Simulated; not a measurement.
## NbP₄Si₂ as a free-standing sheet: computed properties

NbP4Si2:
```xyz
7
Lattice="3.5338 0.0000 0.0000 -1.7669 3.0604 0.0000 0.0000 0.0000 45.0000" Properties=species:S:1:pos:R:3 pbc="T T F"
P      0.0000     2.0402    17.7838
Si     1.7669     1.0201    18.7778
P      1.7669     1.0201    21.0119
Nb     0.0000     0.0000    22.5000
P      1.7669     1.0201    23.9881
Si     1.7669     1.0201    26.2222
P      0.0000     2.0402    27.2162
```
Free-standing layer in the xy plane with vacuum along z and no interaction between images.

Method: the unnamed program at the PBE level (PAW). Lattice and atoms are relaxed at this level; other levels are named.

### Structure

```
Item                                        Result
-------------------------------------  -----------
In-plane lattice                       a = 3.534 Å
Distance between the outermost nuclei       9.43 Å
```

### Electronic structure

```
Item                             Value
----------------------------  --------
Electronic character          metallic
Work function                  5.38 eV
Gap with spin–orbit coupling      none
```

### Phonons

```
Item                                              Result
-----------------------------  -------------------------
Highest zone-centre frequency                   542 cm⁻¹
Dynamical stability at Γ       no clearly imaginary mode
```

Space group P-6m2 (MA2Z4 (prismatic core, outer Z over the empty site)-type). The layer was typed in or built on a layer type; whether it exists free-standing was not checked. Symmetry was held in the PBE relaxation. The workflow began spin-polarised and lost its moments. The cell computed holds one magnetic atom, so no antiferromagnetic order was within reach. As this level gives no gap, phonon frequencies hold no LO–TO term and depend on the k-mesh and smearing (Fermi–Dirac, 0.1 eV here). Scalar-relativistic: spin–orbit coupling is off unless named, which matters more the heavier the elements.

Potentials: the later of the program's two PAW sets.
